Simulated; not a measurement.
Problem. Each is relaxed and computed with DFT-PBEsol with PAW potentials. Which alone has a direct gap?
A. MgCO3, R-3c (Mg on 6b, C on 6a, O on 18e)
B. KIO3, R3c (K on 6a, I on 6a, O on 18b)
C. NiO, nearly rock salt
D. VAg3O4, C2/c (Pearson symbol mS32)

Solution. B, KIO3, R3c (K on 6a, I on 6a, O on 18b). KIO3: gap 2.43 eV (direct); VAg3O4: gap 0.81 eV (indirect); MgCO3: gap 5.02 eV (indirect); NiO: gap 0.72 eV (indirect). Spin orders computed, not proven ground states: NiO, nearly rock salt antiferromagnetic. Standing as an ambient phase not checked: KIO3, R3c (K on 6a, I on 6a, O on 18b); VAg3O4, C2/c (Pearson symbol mS32); MgCO3, R-3c (Mg on 6b, C on 6a, O on 18e). All cells were relaxed under the symmetry of their starts (and spin orders); stability against distortions was not tested throughout. Rows with no word on spin ran without spin polarisation. No Hubbard U is applied. Scalar-relativistic: spin–orbit coupling is off unless named, which matters more the heavier the elements.

Potentials: the later of the program's two PAW sets.
